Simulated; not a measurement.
Data:

Starting cell, Ca$_{3}$SnO (anti-perovskite):

```
Ca3SnO
1.0
    9.41156     0.00000     0.00000
    0.00000     4.70578     0.00000
    0.00000     0.00000     4.70578
Ca Sn O
6 2 2
Direct
  0.25000   0.00000   0.50000
  0.75000   0.00000   0.50000
  0.00000   0.50000   0.50000
  0.50000   0.50000   0.50000
  0.25000   0.50000   0.00000
  0.75000   0.50000   0.00000
  0.00000   0.00000   0.00000
  0.50000   0.00000   0.00000
  0.25000   0.50000   0.50000
  0.75000   0.50000   0.50000
```

A phonon eigenvector at X = (0.5, 0.0, 0.0) is frozen into this cell: atom i moves by Q times the vector below, so Q is the largest atomic displacement, in Å. The cell is held. (q is in reciprocal vectors of the primitive cell; the cell shown is doubled to hold the pattern.)

```
atom       x      y      z
----  ------  -----  -----
Ca1   -1.000  0.000  0.000
Ca2    1.000  0.000  0.000
Ca5   -1.000  0.000  0.000
Ca6    1.000  0.000  0.000
O9    -0.732  0.000  0.000
O10    0.732  0.000  0.000
```

Atoms not listed stay in place.

These are LDA (plane waves to 420 eV, PAW, scalar-relativistic) values and carry that method's errors. k mesh 5×10×10 (Γ-centred), Fermi-Dirac smearing 0.05 eV. The energy includes the smearing's −TS. With partly filled bands, energies and forces of such displacements shift with the k mesh and the smearing. At this level the bands of Ca3SnO touch or barely overlap. Ca3SnO was relaxed with its symmetry unable to fall. ΔE is measured from the undisplaced structure.

The scan covers Q from -0.180 to 0.180 Å in 13 points.

Question: Is this a single well or a double well?

Answer: A single well with its minimum at or next to zero displacement.

Question: Which space group does the distorted structure have?

Answer: P4/mmm (No. 123), lowered from Pm-3m.

Question: What is the energy change at Q = 0.180 Å?

Answer: 394 meV/cell.

Question: What harmonic wavenumber does the curvature at Q = 0 give?

Answer: 192 cm⁻¹.

(A displaced cell: forces are minus the slopes of the energy, force constants its curvatures, and phonons follow from these.)
